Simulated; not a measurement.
Crystals of one structure type (wurtzite) and one family of elements, relaxed and computed with r²SCAN in a plane-wave PAW code; HSE06 gaps on those cells.

```
crystal  gap (eV)  HSE06 gap (eV)
-------  --------  --------------
InP          1.09            1.42
BP           1.19               ?
GaN          2.35            3.20
AlN          4.87            5.60
BN           5.74            6.52
```

Task: Fit a straight line to E_g(HSE06) against E_g and predict the withheld value.

Result: Least squares on the 4 shown rows: E_g(HSE06) = 1.067 × E_g + (0.437), with a scatter of 0.16. For BP this gives 1.71. The run itself gave 1.70, a miss of 0.01.

Not the usual ambient phase: InP, wurtzite; BP, wurtzite; BN, wurtzite. All cells were relaxed under the symmetry of their starts (and spin orders); stability against distortions was not tested throughout. Spin–orbit coupling is left out wherever it is not named.

Potentials: the earlier of the program's two PAW sets. The files were generated under PBE; for other functionals the program regenerates the frozen cores, and for LDA and PBEsol the local potential too.
